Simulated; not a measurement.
Profile along the Li–Li line in Li (fcc, Cu type)

Li (fcc, Cu type)

Space group Fm-3m (No. 225); a = b = c = 4.322 Å, α = β = γ = 90.00°

```json
[
 {"atom": "Li", "site": "4a", "symmetry": "m-3m", "x": "0.0000", "y": "0.0000", "z": "0.0000"}
]
```
(The calculation used a cell of 1 atom; values per cell refer to that cell.)

Fields along a shortest Li–Li line of a {110} plane (3.06 Å), from Li to Li, interpolated on the slice's grid (step about 0.2 Å). These are PBE (plane waves to 420 eV, PAW, scalar-relativistic) values and carry that method's errors. k mesh 18×18×18. These are valence fields of a PAW run, semicore shells included where kept as valence: close to a nucleus they are smooth pseudo fields. Li was relaxed with its symmetry unable to fall. This is one of several known forms of Li; the measured ambient cells at hand have space group No. 229.

```
distance from Li (Å)  valence electron density (e/Å³)  electron localisation function
--------------------  -------------------------------  ------------------------------
0.00                                             9.48                               x
0.15                                             7.89                               x
0.31                                             4.44                               x
0.46                                             1.51                               x
0.61                                             0.28                            0.23
0.77                                             0.07                            0.02
0.92                                             0.06                            0.03
1.07                                             0.05                            0.13
1.22                                             0.05                            0.35
1.38                                             0.05                            0.50
1.53                                             0.05                            0.54
1.68                                             0.05                            0.50
1.84                                             0.05                            0.35
1.99                                             0.05                            0.13
2.14                                             0.06                            0.03
2.29                                             0.07                            0.02
2.45                                             0.28                            0.23
2.60                                             1.51                               x
2.75                                             4.44                               x
2.91                                             7.89                               x
3.06                                             9.48                               x
```

x: too close to a nucleus for the ELF to mean much.

Density on the Li–Li line (3.06 Å) at its midpoint: 0.05 e/Å³. ELF at that point: 0.5. ELF maximum in the middle third of the Li–Li line: 0.54, 1.5 Å from Li.
